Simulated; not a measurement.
Input:

Input:
```yaml
crystal:
  lattice:
    - [4.5709162786, 0.0, 0.0]
    - [-2.2854581393, 3.9585296158, 0.0]
    - [0.0, 0.0, 26.0]
  periodic: [true, true, false]
  atoms:
    - { symbol: Au, position: [0.3333333333, 0.6666666667, 0.5] }
    - { symbol: Au, position: [0.6666666667, 0.3333333333, 0.5] }
    - { symbol: Ir, position: [0.0, 0.0, 0.5] }
kpoints:
  mp_grid: { grid: [18, 18, 1] }
hamiltonian:
  xc: r2scan
  dispersion: d4
  pseudopotentials: { kind: paw }
scf:
  occupations: { method: gaussian, width: 0.1 }
checkpoint: { read: metal.run }
output: { write_density: true, elf: true, volumetric_format: npy }
```

Output (shortened):

```
Pseudopotential: Au, paw, valence charge 19
Pseudopotential: Ir, paw, valence charge 17
Functional definition: r2SCAN
Crystal: 3 atoms, lattice volume = 470.447 Å³
Basis set: ecut = 500 eV, 11981 PW (Γ), exchange–correlation on 144×144×768 points (64 copies of the dense FFT grid, shifted against one another)
Bands: 33, of which v1, the nominal top of the filled ones, is band 28 counted from 1 (27 counted from 0)
Symmetry: 24 space group operations
Space group: P6/mmm (ITA 191), of the structure as read, at distance tolerance 7.8e-5 Å
k-points: 37 of 324
Stability of the state it starts from, as read at its close in the unpolarized treatment …
iter 1 solved again at ethr=4.70e-7 eV; its pass at ethr=3.10e-3 eV (dr2=2.59e-4 eV) is discarded
SCF iter   1: F=—  HF=-38272.249500 eV  |F-HF|=—  |Δ(HF+E_count)|=         —  Δρ=1.33e-6  dr2=2.37e-9  dr2_τ=2.10e-9  ethr=4.70e-7  ⟨swp⟩=6.6  Hψ=15001  notcnv=0
preconditioner: auto → LDOS
SCF iter   2: F=—  HF=-38272.249500 eV  |F-HF|=—  |Δ(HF+E_count)|=   4.83e-7  Δρ=1.41e-6  dr2=2.42e-9  dr2_τ=2.36e-9  ethr=4.31e-12  ⟨swp⟩=42.1  Hψ=10914  notcnv=0
SCF iter   3: F=-38272.249500 eV  HF=-38272.249500 eV  |F-HF|=1.03e-9  |Δ(HF+E_count)|=  2.26e-10  Δρ=6.49e-7  dr2=5.07e-10  dr2_τ=5.14e-10  ethr=4.31e-12  ⟨swp⟩=12.1  Hψ=5174  notcnv=0
the search or the solves at the SCF's close seem to have found levels that the self-consistency loop had missed (the run counts 1) …
SCF 1 converged in 3 iterations: F = -38272.249500 eV  dr2 = 5.07e-10
SCF converged after 3 iterations
Stability not checked: this state was not tested for a lower state beside it, because too few of the mixer's solves of this state at the end of the SCF gave a …
Free energy (F): -38272.249500 eV
Harris-Foulkes:  -38272.249500 eV  (|F-HF|=1.03e-9)
Internal energy: -38272.191086 eV  (E = F + TS)
E sigma→0 (E₀):  -38272.220293 eV
Entropy (-TS):   -0.058414 eV (-19.471 meV/atom)
Fermi energy:    -6.069051 eV
--- Per-component energies (eV) ---
  E_band       = -2050.141291
  E_kinetic    = 1831.290822
  E_local      = -94731.869325  (includes V_loc(G=0)·N_el)
  E_nonlocal   = 223.509081
  E_hartree    = 46248.127839
  E_xc         = -688.865617
  E_vxc        = -944.744608  (∫ρ·V_xc dr)
  E_paw        = -28710.347937  (= ΣΔE_a)
  E_vpaw       = -988.370954  (= ΣTr[D̂ρ^β])
  E_aug_tail   = 0.001368  (compensation charges beyond the density's cutoff)
  E_vtau       = 63.785487  (kinetic-family band-sum trace: ∫τ·v_τ [+ j·A + Jᵃ·Aᵃ] dr)
  E_ewald      = 37556.872152
  E_disp       = -0.239927  (pairwise vdW)
  E_core_change = -0.669541  (= ΣΔE_core)
  E_smearing   = -0.058414  (= −TS)
  E_closure    =  0.000000  (closes the sum)
  Σ components = -38272.249500   (vs F -38272.249500, Δ=0.00e0)
  [band-id]    e_kinetic+e_local+e_nonlocal+2·e_hartree+e_vxc+e_vpaw+e_augmentation_tail+e_vtau = -2050.142451   (vs E_band -2050.141291, Δ=-1.16e-3)
--- Band table (eV; the first three rows and the last of 37) ---
  k-point 0: bands = ["-113.5259", "-113.5002", "-99.0736", "-64.6494", "-64.6494", "-64.4228", "-64.4228", "-63.9923", "-63.9449", "-55.6896", "-55.6896", "-54.6894", "-14.4821", "-10.8233", "-10.8233", "-10.7435", "-10.7435", "-10.4157", "-10.4157", …
  k-point 1: bands = ["-113.5257", "-113.5004", "-99.0736", "-64.6500", "-64.6482", "-64.4239", "-64.4222", "-63.9920", "-63.9452", "-55.6898", "-55.6896", "-54.6894", "-14.4334", "-11.0379", "-11.0053", "-10.6074", "-10.5837", "-10.4480", "-10.4366", …
  k-point 2: bands = ["-113.5252", "-113.5009", "-99.0736", "-64.6520", "-64.6446", "-64.4272", "-64.4202", "-63.9911", "-63.9461", "-55.6904", "-55.6893", "-54.6894", "-14.2895", "-11.3736", "-11.2142", "-10.5301", "-10.4843", "-10.4776", "-10.4484", …
  k-point 36: bands = ["-113.5131", "-113.5131", "-99.0738", "-64.6739", "-64.5374", "-64.5374", "-64.3934", "-63.9685", "-63.9685", "-55.6915", "-55.6915", "-54.6897", "-13.0433", "-12.8087", "-12.8087", "-10.8347", "-10.2465", "-10.2465", "-9.2308", …
  the weakly bound empty levels are not read free of the cell's end (no_gap_told)
```

Cost: very roughly 80 core-seconds on shared cores.

The layer was typed in or built on a layer type; whether it exists free-standing was not checked. It is flat by the symmetry kept. Symmetry was held in the r²SCAN+D4 relaxation; whether a distortion lowers the energy is not shown. The run is not spin-polarised. The pairwise dispersion correction was not fitted to metals. Scalar-relativistic: spin–orbit coupling is off unless named, which matters more the heavier the elements.

Potentials: the later of the program's two PAW sets.

The program is a plane-wave DFT code.
